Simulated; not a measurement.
VP4Si2:
```
CELL_PARAMETERS angstrom
      3.48813     0.00000     0.00000
     -1.74407     3.02081     0.00000
      0.00000     0.00000    45.00000
ATOMIC_POSITIONS crystal
  P  0.33333 0.66667 0.39720
  Si 0.66667 0.33333 0.41985
  P  0.66667 0.33333 0.46979
  V  0.00000 0.00000 0.50000
  P  0.66667 0.33333 0.53021
  Si 0.66667 0.33333 0.58015
  P  0.33333 0.66667 0.60280
```
The run is spin-polarised.
The layer is periodic in x and y and isolated along z.

Relaxed with PBE.

**Question.** All from DFT-PBE with PAW potentials, unless another level is named. Give the magnetic order.

**Answer.** ferromagnetic.

**Question.** Next, the net moment?

**Answer.** 0.14 μB per atom.

Space group P-6m2 (MA2Z4 (prismatic core, outer Z over the empty site)-type). The layer was typed in or built on a layer type; whether it exists free-standing was not checked. The PBE relaxation kept the symmetry of its start; its stability against distortions is not shown here. The final state is ferromagnetic, chosen from 2 collinear starts compared on coarse meshes (ties went to the first, and starts can fall back to one state), not a proven ground state.

Potentials: the later of the program's two PAW sets.
